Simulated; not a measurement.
One crystal and one scan (scan of one atom of the cell) at two levels, PBE (plane waves to 420 eV, PAW, scalar-relativistic) and r2SCAN (plane waves to 500 eV, PAW, scalar-relativistic), each from its own relaxed cell and on its own mesh. The cell shown is that of PBE.

Relaxed TiO₂ (anatase):

```yaml
crystal:
  lattice:
    - [-1.89940, 1.89940, 4.85040]
    - [1.89940, -1.89940, 4.85040]
    - [1.89940, 1.89940, -4.85040]
  atoms:
    - { symbol: Ti, position: [0.50000, 0.50000, 0.00000] }
    - { symbol: Ti, position: [0.25000, 0.75000, 0.50000] }
    - { symbol: O, position: [0.29355, 0.29355, 0.00000] }
    - { symbol: O, position: [0.04355, 0.54355, 0.50000] }
    - { symbol: O, position: [0.45645, 0.95645, 0.50000] }
    - { symbol: O, position: [0.70645, 0.70645, 0.00000] }
```

In each cell atom 2 (Ti, nearest neighbour O at 1.946 Å; its periodic images, 3.8 Å or more away, move with it) moves by s·(0.577, 0.577, 0.577) (along Cartesian [111]), the rest being held.

The energy includes the smearing's −TS. TiO2 is run without spin polarisation. TiO2 was relaxed with its symmetry unable to fall. (PBE) Left out: 4 of 11 points, with atoms too close for the PAW data. (r2SCAN) Left out: 4 of 11 points, with atoms too close for the PAW data. Percentages come from the unrounded values. Both scans cover s from -0.348 to 0.348 Å.

Results of PBE:

| Item | Result |
|---|---|
| Lattice constant a (Å) | 3.799 |
| Lattice constant c (Å) | 9.701 |
| Relaxed volume (Å³/atom) | 11.67 |
| Energy at s = 0.348 Å (meV/cell) | 592 |
| Force along the line at s = -0.348 Å (eV/Å) | 4.219 |
| Force constant k = d²E/ds² at s = 0 (finite differences) (eV/Å²) | 6.87 |
| Symmetry of the curve | even: the same for both signs |
| Shape of the curve | a single well with its minimum at or next to zero displacement |

Question: What does r2SCAN give for the same quantities?

Answer: 
```
quantity                                                          r2SCAN     PBE − r2SCAN
----------------------------------------------------------------  ------  ---------------
Lattice constant a (Å)                                             3.778  +0.021 (+0.6 %)
Lattice constant c (Å)                                             9.584  +0.117 (+1.2 %)
Relaxed volume (Å³/atom)                                           11.40   +0.27 (+2.3 %)
Energy at s = 0.348 Å (meV/cell)                                     695     -103 (-15 %)
Force along the line at s = -0.348 Å (eV/Å)                        4.829   -0.610 (-13 %)
Force constant k = d²E/ds² at s = 0 (finite differences) (eV/Å²)    8.45    -1.58 (-19 %)
```

PBE gives the higher value for: lattice constant a; lattice constant c; relaxed volume. PBE gives the lower value for: energy at s = 0.348 Å; force along the line at s = -0.348 Å; force constant k = d²E/ds² at s = 0. Both give the same symmetry of the curve: even: the same for both signs.

(For displaced atoms, the force is minus the slope of the energy, and its curvature is a force constant, which sets phonon frequencies.)
